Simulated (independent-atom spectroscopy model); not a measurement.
Simulated ion backscattering from a thin film (Rutherford cross sections with L'Ecuyer screening, mean atomic weights, no energy loss or resonances); ideal resolution, and atoms about as light as the ion give no peak. Conditions: 1 MeV ⁴He ions, scattering angle 150°.

**Question.** Which composition gives this spectrum?

```tsv
energy (keV)	relative intensity
681	7.7
814	22.1
828	100.0
899	72.1
```

In this model the signal per atom, relative to the largest, is 0.107 for the peak at 681, 0.307 for the peak at 814, 0.347 for the peak at 828, 1.00 for the peak at 899.

A. K₂Ce₃Ge₂Se₄
B. K₂Ce₂Ge₂Se₅
C. K₂Ce₂GeSe₅
D. KCeGeSe₄

**Answer.** D. Assignments: 681 K, 814 Ge, 828 Se, 899 Ce. Intensity over signal per atom gives K 7.7/0.107 ≈ 72, Ge 22.1/0.307 ≈ 72, Se 100.0/0.347 ≈ 290, Ce 72.1/1.00 ≈ 72, in the ratio 1 : 1 : 4 : 1.
